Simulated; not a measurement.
Input:

Input:
```yaml
crystal:
  lattice:
    - [3.5949828751, 0.0, 0.0]
    - [0.0, 3.5949828751, 0.0]
    - [0.0, 0.0, 7.123165792]
  atoms:
    - { symbol: Ta, position: [0.0, 0.0, 0.5] }
    - { symbol: Ga, position: [0.0, 0.0, 0.0] }
    - { symbol: Ni, position: [0.5, 0.5, 0.0] }
    - { symbol: Ni, position: [0.5, 0.5, 0.5] }
    - { symbol: Ni, position: [0.5, 0.0, 0.246777779] }
    - { symbol: Ni, position: [0.5, 0.0, 0.753222221] }
    - { symbol: Ni, position: [0.0, 0.5, 0.246777779] }
    - { symbol: Ni, position: [0.0, 0.5, 0.753222221] }
kpoints:
  mp_grid: { grid: [11, 11, 6] }
hamiltonian:
  xc: r2scan
  pseudopotentials: { kind: paw }
scf:
  occupations: { method: gaussian, width: 0.1 }
relax:
  f_tol: 0.01
  max_steps: 60
  cell: { stress_tol: 0.03 }
output: { eigenvalues: true }
```

Output (shortened):

```
Pseudopotential: Ta, paw, valence charge 13
Pseudopotential: Ga, paw, valence charge 13
Pseudopotential: Ni, paw, valence charge 18
Functional definition: r2SCAN
Crystal: 8 atoms, lattice volume = 92.059 Å³
Basis set: ecut = 500 eV, 2353 PW (Γ), exchange–correlation on 108×108×216 points (64 copies of the dense FFT grid, shifted against one another)
Bands: 81, of which v1, the nominal top of the filled ones, is band 67 counted from 1 (66 counted from 0)
Symmetry: 16 space group operations
Space group: P4/mmm (ITA 123), of the structure as read, at distance tolerance 4.5e-5 Å
k-points: 84 of 726
SCF iter   1: F=—  HF=-48808.804100 eV  |F-HF|=—  |Δ(HF+E_count)|=         —  Δρ=3.33e-2  dr2=8.11e-1  dr2_τ=2.64e-1  ethr=1.77e-3  ⟨swp⟩=5.6  Hψ=22040  notcnv=0  defer=50
preconditioner: auto → Kerker (q_TF=auto, 2.904 Å⁻¹)
SCF iter   2: F=—  HF=-48809.127832 eV  |F-HF|=—  |Δ(HF+E_count)|=   3.24e-1  Δρ=2.50e-2  dr2=3.45e-1  dr2_τ=1.86e-2  ethr=6.05e-4  ⟨swp⟩=3.0  Hψ=13653  notcnv=0  defer=509
SCF iter   3: F=—  HF=-48809.099146 eV  |F-HF|=—  |Δ(HF+E_count)|=   2.87e-2  Δρ=1.85e-2  dr2=3.01e-1  dr2_τ=9.51e-4  ethr=2.58e-4  ⟨swp⟩=2.8  Hψ=12777  notcnv=0  defer=509
SCF iter   4: F=—  HF=-48809.083454 eV  |F-HF|=—  |Δ(HF+E_count)|=   1.57e-2  Δρ=9.32e-3  dr2=6.89e-2  dr2_τ=3.84e-4  ethr=2.24e-4  ⟨swp⟩=2.0  Hψ=7523  notcnv=0  defer=509
SCF iter   5: F=—  HF=-48809.074801 eV  |F-HF|=—  |Δ(HF+E_count)|=   8.65e-3  Δρ=2.64e-3  dr2=8.21e-3  dr2_τ=8.86e-5  ethr=5.15e-5  ⟨swp⟩=1.6  Hψ=8334  notcnv=0  defer=509
SCF iter   6: F=—  HF=-48809.075328 eV  |F-HF|=—  |Δ(HF+E_count)|=   5.27e-4  Δρ=2.53e-3  dr2=5.93e-3  dr2_τ=4.11e-5  ethr=6.13e-6  ⟨swp⟩=1.9  Hψ=7075  notcnv=0  defer=509
SCF iter   7: F=—  HF=-48809.075739 eV  |F-HF|=—  |Δ(HF+E_count)|=   4.12e-4  Δρ=9.30e-4  dr2=1.62e-3  dr2_τ=1.15e-5  ethr=4.42e-6  ⟨swp⟩=2.2  Hψ=8197  notcnv=0  defer=509
SCF iter   8: F=—  HF=-48809.075690 eV  |F-HF|=—  |Δ(HF+E_count)|=   4.97e-5  Δρ=4.32e-4  dr2=3.49e-4  dr2_τ=1.45e-6  ethr=1.21e-6  ⟨swp⟩=2.0  Hψ=8610  notcnv=0  defer=509
SCF iter  14: F=-48809.075686 eV  HF=-48809.075686 eV  |F-HF|=2.21e-8  |Δ(HF+E_count)|=  4.22e-10  Δρ=6.49e-6  dr2=3.14e-8  dr2_τ=2.44e-10  ethr=7.46e-11  ⟨swp⟩=3.6  Hψ=26662  notcnv=0
SCF 1 converged in 14 iterations: F = -48809.075686 eV  dr2 = 3.14e-8
relax step   1: F+E_penalty+E_count = -48809.07568598 eV  Δ(F+E_penalty+E_count) = +0.000e0 eV  max|allowed force component| = 3.482e-3 eV/Å  Δτ_max = 0.0000 Å  P = -0.006 GPa  Ω = 92.059 Å³  (14 SCF iters, dr2 threshold 1.00e-7 eV, accepted)
Crystal: 8 atoms, lattice volume = 92.058 Å³
iter 1 solved again at ethr=4.79e-9 eV; its pass at ethr=3.10e-3 eV (dr2=6.42e-6 eV) is discarded
SCF iter   1: F=—  HF=-48809.075756 eV  |F-HF|=—  |Δ(HF+E_count)|=         —  Δρ=1.44e-4  dr2=9.11e-6  dr2_τ=9.05e-5  ethr=4.79e-9  ⟨swp⟩=3.0  Hψ=32197  notcnv=0
preconditioner: auto → Kerker (q_TF=auto, 2.904 Å⁻¹)
SCF iter   2: F=—  HF=-48809.075867 eV  |F-HF|=—  |Δ(HF+E_count)|=   1.12e-4  Δρ=1.29e-4  dr2=8.75e-6  dr2_τ=1.42e-7  ethr=4.79e-9  ⟨swp⟩=2.2  Hψ=12552  notcnv=0
SCF iter   3: F=—  HF=-48809.075868 eV  |F-HF|=—  |Δ(HF+E_count)|=   6.96e-7  Δρ=1.47e-4  dr2=1.55e-5  dr2_τ=8.03e-8  ethr=4.79e-9  ⟨swp⟩=2.0  Hψ=11968  notcnv=0
SCF iter   4: F=—  HF=-48809.075867 eV  |F-HF|=—  |Δ(HF+E_count)|=   7.95e-7  Δρ=2.63e-5  dr2=2.57e-7  dr2_τ=3.38e-8  ethr=4.79e-9  ⟨swp⟩=2.0  Hψ=7747  notcnv=0
SCF iter   5: F=-48809.075867 eV  HF=-48809.075867 eV  |F-HF|=6.72e-9  |Δ(HF+E_count)|=   1.42e-7  Δρ=1.35e-5  dr2=8.84e-8  dr2_τ=2.80e-9  ethr=1.67e-10  ⟨swp⟩=5.5  Hψ=27512  notcnv=0
SCF 2 converged in 5 iterations: F = -48809.075867 eV  dr2 = 8.84e-8
relax step   2: F+E_penalty+E_count = -48809.07586723 eV  Δ(F+E_penalty+E_count) = -1.812e-4 eV  max|allowed force component| = 4.935e-3 eV/Å  Δτ_max = 0.0001 Å  P = -0.007 GPa  Ω = 92.058 Å³  energy of the carried Pulay correction = +6.746e-7 eV  (5 SCF …
Crystal: 8 atoms, lattice volume = 92.047 Å³
iter 1 solved again at ethr=9.55e-8 eV; its pass at ethr=3.10e-3 eV (dr2=1.28e-4 eV) is discarded
SCF iter   1: F=—  HF=-48809.075678 eV  |F-HF|=—  |Δ(HF+E_count)|=         —  Δρ=2.49e-4  dr2=1.28e-4  dr2_τ=3.22e-4  ethr=9.55e-8  ⟨swp⟩=2.0  Hψ=26771  notcnv=0
preconditioner: auto → Kerker (q_TF=auto, 2.905 Å⁻¹)
SCF iter   2: F=—  HF=-48809.076013 eV  |F-HF|=—  |Δ(HF+E_count)|=   3.34e-4  Δρ=2.61e-4  dr2=4.48e-5  dr2_τ=9.49e-7  ethr=9.52e-8  ⟨swp⟩=2.0  Hψ=12329  notcnv=0
SCF iter   3: F=—  HF=-48809.075970 eV  |F-HF|=—  |Δ(HF+E_count)|=   4.31e-5  Δρ=3.28e-4  dr2=8.50e-5  dr2_τ=3.21e-7  ethr=3.34e-8  ⟨swp⟩=2.0  Hψ=8964  notcnv=0
SCF iter   4: F=—  HF=-48809.075965 eV  |F-HF|=—  |Δ(HF+E_count)|=   5.24e-6  Δρ=5.44e-5  dr2=4.39e-6  dr2_τ=1.28e-7  ethr=3.34e-8  ⟨swp⟩=2.0  Hψ=7245  notcnv=0
SCF iter   5: F=—  HF=-48809.075965 eV  |F-HF|=—  |Δ(HF+E_count)|=   8.07e-8  Δρ=3.16e-5  dr2=8.67e-7  dr2_τ=1.43e-8  ethr=3.27e-9  ⟨swp⟩=1.6  Hψ=9414  notcnv=0
SCF iter   6: F=—  HF=-48809.075965 eV  |F-HF|=—  |Δ(HF+E_count)|=   2.98e-8  Δρ=2.81e-5  dr2=4.12e-7  dr2_τ=9.76e-9  ethr=6.47e-10  ⟨swp⟩=2.3  Hψ=9718  notcnv=0
SCF iter   7: F=—  HF=-48809.075965 eV  |F-HF|=—  |Δ(HF+E_count)|=   7.61e-9  Δρ=2.76e-5  dr2=6.90e-7  dr2_τ=3.05e-9  ethr=3.08e-10  ⟨swp⟩=2.0  Hψ=12169  notcnv=0
SCF iter   8: F=-48809.075965 eV  HF=-48809.075965 eV  |F-HF|=2.58e-8  |Δ(HF+E_count)|=   3.62e-8  Δρ=8.41e-6  dr2=4.66e-8  dr2_τ=4.69e-10  ethr=5.10e-11  ⟨swp⟩=4.0  Hψ=29764  notcnv=0
SCF 3 converged in 8 iterations: F = -48809.075965 eV  dr2 = 4.66e-8
relax step   3: F+E_penalty+E_count = -48809.07596456 eV  Δ(F+E_penalty+E_count) = -9.733e-5 eV  max|allowed force component| = 2.060e-3 eV/Å  Δτ_max = 0.0010 Å  P = +0.005 GPa  Ω = 92.047 Å³  energy of the carried Pulay correction = +1.169e-5 eV  (8 SCF …
Crystal: 8 atoms, lattice volume = 92.047 Å³
iter 1 solved again at ethr=1.02e-7 eV; its pass at ethr=3.10e-3 eV (dr2=1.37e-4 eV) is discarded
SCF iter   1: F=—  HF=-48809.075984 eV  |F-HF|=—  |Δ(HF+E_count)|=         —  Δρ=9.72e-6  dr2=5.26e-8  dr2_τ=2.66e-8  ethr=1.02e-7  ⟨swp⟩=4.0  Hψ=44617  notcnv=0
preconditioner: auto → Kerker (q_TF=auto, 2.905 Å⁻¹)
SCF iter   2: F=—  HF=-48809.075957 eV  |F-HF|=—  |Δ(HF+E_count)|=   2.72e-5  Δρ=1.25e-5  dr2=1.14e-7  dr2_τ=1.85e-9  ethr=3.92e-11  ⟨swp⟩=3.0  Hψ=15720  notcnv=0
SCF iter   3: F=—  HF=-48809.075957 eV  |F-HF|=—  |Δ(HF+E_count)|=   3.57e-9  Δρ=8.39e-6  dr2=4.88e-8  dr2_τ=7.02e-10  ethr=3.92e-11  ⟨swp⟩=2.0  Hψ=9010  notcnv=0
SCF iter   4: F=—  HF=-48809.075957 eV  |F-HF|=—  |Δ(HF+E_count)|=   1.91e-9  Δρ=5.39e-6  dr2=2.18e-8  dr2_τ=3.29e-10  ethr=3.64e-11  ⟨swp⟩=2.0  Hψ=7544  notcnv=0
SCF iter   5: F=—  HF=-48809.075957 eV  |F-HF|=—  |Δ(HF+E_count)|=  7.06e-10  Δρ=2.14e-6  dr2=4.39e-9  dr2_τ=5.33e-11  ethr=1.63e-11  ⟨swp⟩=1.0  Hψ=6807  notcnv=0
SCF iter   6: F=—  HF=-48809.075957 eV  |F-HF|=—  |Δ(HF+E_count)|=  1.16e-10  Δρ=2.83e-6  dr2=8.07e-9  dr2_τ=2.90e-11  ethr=3.28e-12  ⟨swp⟩=2.0  Hψ=11856  notcnv=0
SCF iter   7: F=—  HF=-48809.075957 eV  |F-HF|=—  |Δ(HF+E_count)|=  3.64e-10  Δρ=1.04e-6  dr2=7.17e-10  dr2_τ=6.31e-11  ethr=3.28e-12  ⟨swp⟩=1.2  Hψ=6832  notcnv=0
SCF iter   8: F=—  HF=-48809.075957 eV  |F-HF|=—  |Δ(HF+E_count)|=  2.91e-11  Δρ=3.89e-7  dr2=1.26e-10  dr2_τ=1.52e-11  ethr=1.00e-12  ⟨swp⟩=2.5  Hψ=9065  notcnv=0
SCF iter   9: F=-48809.075957 eV  HF=-48809.075957 eV  |F-HF|=7.28e-12  |Δ(HF+E_count)|=  7.28e-12  Δρ=2.10e-7  dr2=2.79e-11  dr2_τ=1.79e-12  ethr=1.00e-12  ⟨swp⟩=5.2  Hψ=36674  notcnv=0
SCF 4 converged in 9 iterations: F = -48809.075957 eV  dr2 = 2.79e-11
relax step   4: F+E_penalty+E_count = -48809.07595686 eV  Δ(F+E_penalty+E_count) = +7.701e-6 eV  max|allowed force component| = 2.161e-3 eV/Å  Δτ_max = 0.0000 Å  P = +0.005 GPa  Ω = 92.047 Å³  stress off target by 8.18e-3 GPa  SCF on the basis re-selected at …
basis re-selected at this cell: Δ(F+E_penalty+E_count) = +7.701e-6 eV, ΔP =  0.000 GPa vs the last step
the relaxation is at rest under the 16 symmetry operations that the run kept from its start: a minimum is not shown …
SCF converged after 9 iterations
Free energy (F): -48809.075957 eV
Harris-Foulkes:  -48809.075957 eV  (|F-HF|=7.28e-12)
Internal energy: -48809.070901 eV  (E = F + TS)
E sigma→0 (E₀):  -48809.073429 eV
Entropy (-TS):   -0.005056 eV (-0.632 meV/atom)
Fermi energy:    18.824687 eV
--- Per-component energies (eV) ---
  E_band       = -1828.716808
  E_kinetic    = 2189.378284
  E_local      = -23340.307532  (includes V_loc(G=0)·N_el)
  E_nonlocal   = 4287.495099
  E_hartree    = 9940.438903
  E_xc         = -744.000967
  E_vxc        = -990.948543  (∫ρ·V_xc dr)
  E_paw        = -20298.893881  (= ΣΔE_a)
  E_vpaw       = -3922.586486  (= ΣTr[D̂ρ^β])
  E_aug_tail   = 0.001387  (compensation charges beyond the density's cutoff)
  E_vtau       = 67.373884  (kinetic-family band-sum trace: ∫τ·v_τ [+ j·A + Jᵃ·Aᵃ] dr)
  E_ewald      = -20839.972433
  E_core_change = -3.209762  (= ΣΔE_core)
  E_smearing   = -0.005056  (= −TS)
  E_closure    =  0.000000  (closes the sum)
  Σ components = -48809.075957   (vs F -48809.075957, Δ=0.00e0)
  [band-id]    e_kinetic+e_local+e_nonlocal+2·e_hartree+e_vxc+e_vpaw+e_augmentation_tail+e_vtau = -1828.716100   (vs E_band -1828.716808, Δ=7.08e-4)
--- Forces (eV/Å), atoms counted from 1 ---
  atom   1  Ta     0.00000000     0.00000000     0.00000000
  atom   2  Ga     0.00000000     0.00000000     0.00000000
  atom   3  Ni     0.00000000     0.00000000     0.00000000
  atom   4  Ni     0.00000000     0.00000000     0.00000000
  atom   5  Ni     0.00000000     0.00000000     0.00216149
  atom   6  Ni     0.00000000     0.00000000    -0.00216149
  atom   7  Ni     0.00000000     0.00000000     0.00216149
  atom   8  Ni     0.00000000     0.00000000    -0.00216149
  max |Σ_I F_I| component: 0.0 eV/Å
--- Stress (GPa, compression-positive) ---
        0.008176       0.000000       0.000000
        0.000000       0.008176       0.000000
        0.000000       0.000000      -0.001325
  P = ⅓ Tr σ = 0.0050 GPa (0.050 kbar)
--- Band table (eV; the first three rows and the last of 84) ---
  k-point 0: bands = ["-88.2827", "-88.0999", "-88.0999", "-88.0825", "-88.0824", "-87.8064", "-51.2466", "-47.2874", "-47.2874", "-47.1067", "-47.0903", "-47.0903", "-47.0901", "-47.0901", "-47.0731", "-47.0570", "-47.0553", "-47.0112", "-46.8976", …
  k-point 1: bands = ["-88.2827", "-88.1001", "-88.0997", "-88.0825", "-88.0824", "-87.8064", "-51.2466", "-47.2874", "-47.2874", "-47.1061", "-47.0906", "-47.0906", "-47.0898", "-47.0898", "-47.0741", "-47.0569", "-47.0554", "-47.0108", "-46.8982", …
  k-point 2: bands = ["-88.2827", "-88.1002", "-88.0996", "-88.0825", "-88.0825", "-87.8064", "-51.2466", "-47.2874", "-47.2874", "-47.1047", "-47.0909", "-47.0909", "-47.0895", "-47.0895", "-47.0763", "-47.0566", "-47.0557", "-47.0099", "-46.8991", …
  k-point 83: bands = ["-88.2822", "-88.0913", "-88.0913", "-88.0910", "-88.0910", "-87.8067", "-51.2421", "-47.2923", "-47.2921", "-47.1340", "-47.1307", "-47.0744", "-47.0714", "-47.0595", "-47.0591", "-47.0587", "-47.0296", "-47.0295", "-46.9632", …
--- Relaxed structure (3 steps of the walk, 3 accepted, 1 SCFs on fresh bases) ---
  F+E_penalty+E_count = -48809.07595686 eV   max|allowed force component| = 2.161e-3 eV/Å   (the final SCF, on the basis selected at the relaxed cell)
  cell:  # Å, volume = 92.0468 Å³
    - [3.5985314179466887, 0.0, 0.0]
    - [0.0, 3.5985314179466887, 0.0]
    - [0.0, 0.0, 7.10817746756438]
  atoms:
    - { symbol: Ta, position: [0.0, 0.0, 0.5] }
    - { symbol: Ga, position: [0.0, 0.0, 0.0] }
    - { symbol: Ni, position: [0.49999999999999994, 0.49999999999999994, 0.0] }
    - { symbol: Ni, position: [0.49999999999999994, 0.49999999999999994, 0.5] }
    - { symbol: Ni, position: [0.49999999999999994, 0.0, 0.24662570820466714] }
    - { symbol: Ni, position: [0.49999999999999994, 0.0, 0.7533742917953328] }
    - { symbol: Ni, position: [0.0, 0.49999999999999994, 0.24662570820466714] }
    - { symbol: Ni, position: [0.0, 0.49999999999999994, 0.7533742917953328] }
```

Cost: roughly 7 core-minutes on shared cores.

The workflow started from a Materials Project entry (that database holds measured and hypothetical structures alike); the Crystallography Open Database copy checked does not list it. With Ta and Ga taken as one species the cell has the higher symmetry Pm-3m, so it may be an ordered model of a mixed-site phase. Its standing as an ambient phase is unchecked. The cell was relaxed with r²SCAN under the symmetry of its start; its stability against distortions is not shown here. No spin polarisation was allowed. Spin–orbit coupling is left out wherever it is not named.

Potentials: the later of the program's two PAW sets.

The program is a plane-wave DFT code.
